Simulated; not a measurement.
Structure search for InGa2O

Method: DFT PBE, scalar-relativistic, plane waves, PAW. Settings: cutoff 420 eV, Γ-centred meshes spaced at most about 0.3 Å⁻¹, and about 0.25 Å⁻¹ or finer for metals (2π included), Gaussian smearing. Spin is collinear in cells that carry moments; the others ran without spin or lost their moments.

Energies over the elements count from the elements' standard structures at the same level (O₂ as a molecule), with no fitted energy shifts.

All energies are static (0 K, no zero-point motion). The comparison covers the computed candidates alone. In P-4m2, P-6m2, R-3m, P4/mmm at 23.0 Å³/atom, P4/mmm at 17.7 Å³/atom an odd number of electrons in the primitive cell allows no gap without spin; a larger cell or a magnetic state could open one. Another magnetic order may lie lower.

Invented guesses were relaxed alike, and ends that match in structure, energy and magnetic state were merged. ΔE counts from the first row. Coordination counts Ga or In atoms around O (for each partner element, those within 1.25 times its shortest distance or 1.15 times the sum of covalent radii, where it is the nearest in units of that sum or under 1.3; the shortest distance is added where it exceeds 1.18 times the sum of covalent radii). The ends were matched against large subsets of the Crystallography Open Database and the Materials Project, so a missing match doesn't prove that a structure is unreported.

```tsv
#	reached from	type and space group	atoms	Å³/atom	coordination	ΔE (meV/atom)	gap on mesh (eV)	moments	in databases
1	ZnGeP2 type (P-4m2)	P-4m2 (No. 115)	4	19.4	O 4	0	0.00	none	no match
2	Cr2SbAs type (P-6m2)	P-6m2 (No. 187)	4	18.3	O 6 from 2.3 Å	126	0.00	none	no match
3	random cell	R-3m (No. 166)	4	25.1	O 2	189	0.00	none	no match
4	random cell	P4/mmm (No. 123)	4	23.0	O 2	223	0.00	none	no match
5	FeNiPt2 type (P4/mmm)	P4/mmm (No. 123)	4	17.7	O 4 from 2.5 Å	438	0.00	none	no match
6	CaCuO2 type (P4/mmm)	P4/mmm (No. 123)	4	19.8	O 8 from 3.0 Å	888	0.00	parallel, 0.5 μB	no match
```

The lowest: Space group P-4m2 (No. 115), tetragonal, a = 3.037 Å, c = 8.426 Å. Around In lie 4 In at 3.04 Å and 4 Ga at 3.19 Å; around Ga lie 2 O at 2.07 Å, 4 Ga at 3.04 Å, 2 In at 3.19 Å and 4 Ga at 3.54 Å; around O lie 4 Ga at 2.07 Å. Its energy over the elements is −0.55 eV/atom. It lies below the elements, which doesn't yet make it stable against other compounds or structures. An observed structure of this formula, if there is one, may be missing.

```yaml
crystal:
  lattice:
    - [3.03730, 0.00000, 0.00000]
    - [0.00000, 3.03730, 0.00000]
    - [0.00000, 0.00000, 8.42595]
  atoms:
    - { symbol: In, position: [0.50000, 0.50000, 0.50000] }
    - { symbol: Ga, position: [0.00000, 0.50000, 0.16674] }
    - { symbol: Ga, position: [0.50000, 0.00000, 0.83326] }
    - { symbol: O, position: [0.00000, 0.00000, 0.00000] }
```

The second: Space group P-6m2 (No. 187), hexagonal, a = 3.100 Å, c = 8.776 Å. In has 6 In at 3.10 Å and 6 Ga at 3.43 Å; around Ga lie 3 O at 2.31 Å, 1 Ga at 2.92 Å, 6 Ga at 3.10 Å and 3 In at 3.43 Å; O is surrounded by 6 Ga at 2.31 Å. Counting Ga or In atoms around O, the first has O 4 and the second has O 6 from 2.3 Å. Cells relaxed within their symmetry can be saddle points.

```
In Ga O
1.0
     3.09963    0.00000    0.00000
    -1.54982    2.68436    0.00000
     0.00000    0.00000    8.77574
In Ga O
1 2 1
Direct
  0.00000 0.00000 0.50000
  0.33333 0.66667 0.83369
  0.33333 0.66667 0.16631
  0.66667 0.33333 0.00000
```

Some candidate types were left out of the draw beforehand, so a known form may be missing.
